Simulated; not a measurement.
**Computed properties of V$_{2}$GeB$_{2}$**

V2GeB2:
```
V2GeB2
1.0
    3.00385     0.00000     0.00000
   -1.50192     2.60141     0.00000
    0.00000     0.00000     6.67946
V Ge B
2 1 2
Direct
  0.33333   0.66667   0.71458
  0.33333   0.66667   0.28542
  0.00000   0.00000   0.00000
  0.00000   0.00000   0.50000
  0.66667   0.33333   0.50000
```

Space group P-6m2 (No. 187); conventional cell a = 3.004 Å, b = 3.004 Å, c = 6.679 Å, α = 90.00°, β = 90.00°, γ = 120.00°.

Method: plane-wave PAW r²SCAN. The cell and atoms are relaxed at this level. Other levels are named where they apply.

Cell and energy:

Volume per atom: 10.44 Å³
Density: 6.24 g/cm³
Formation energy from the elements (no fitted shifts): -0.62 eV/atom

Electronic structure:

- Electronic character: metallic (no gap)
- Density of states at the Fermi level: 0.49 states/eV per atom (mean over ±0.08 eV)
- Gap with spin–orbit coupling: none (metallic)

Magnetism:

Magnetic order: non-magnetic (starting moments vanished)

Mechanics:

- Bulk modulus (Birch–Murnaghan fit): 2150 kbar
- Pressure derivative B′: 4.4

Charges:

- Bader charges = V +1.12, Ge -0.75, B -0.76 to -0.73 e

The start of the workflow was typed in or built on a structure type; neither database checked (COD, Materials Project) lists it. Whether it is the stable phase at ambient conditions was not checked. Symmetry was held in the r²SCAN relaxation; whether a distortion lowers the energy is not shown. The workflow began spin-polarised and lost its moments. The references are the lowest solids computed at this level, not always the standard phases. Spin–orbit coupling is left out wherever it is not named.

Potentials: the earlier of the program's two PAW sets. The files were generated under PBE; for other functionals the program regenerates the frozen cores, and for LDA and PBEsol the local potential too.
